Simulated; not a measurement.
HfCo (CsCl type, Pm-3m) under volume change, the unnamed program at the PBE level (PAW), scaled uniformly.

```
V (Å³/atom)  E − E(relaxed) (meV/atom)  P (GPa)
-----------  -------------------------  -------
14.451                            70.6    17.29
14.928                            29.5    10.54
15.404                             6.9     4.80
15.880                             0.0     0.00
16.357                             6.2    -4.10
16.833                            23.9    -7.71
17.310                            51.6   -10.84
```

Problem. What does a third-order Birch–Murnaghan fit give for V₀, B₀ and B′?

Solution. V₀ = 15.88 Å³/atom, B₀ = 150 GPa, B′ = 4.2.

The first step of the workflow began from a Materials Project structure, measured or hypothetical; the Crystallography Open Database files this formula in space group No. 221, but the cells were not matched. Its standing as an ambient phase is unchecked. The PBE relaxation kept the symmetry of its start; whether a distortion lowers the energy is not shown. Spin order of the final state: ferromagnetic, chosen from 4 collinear starts compared on coarse meshes (ties went to the first, and starts can fall back to one state), not a proven ground state. Spin–orbit coupling is left out wherever it is not named.

Potentials: the later of the program's two PAW sets.
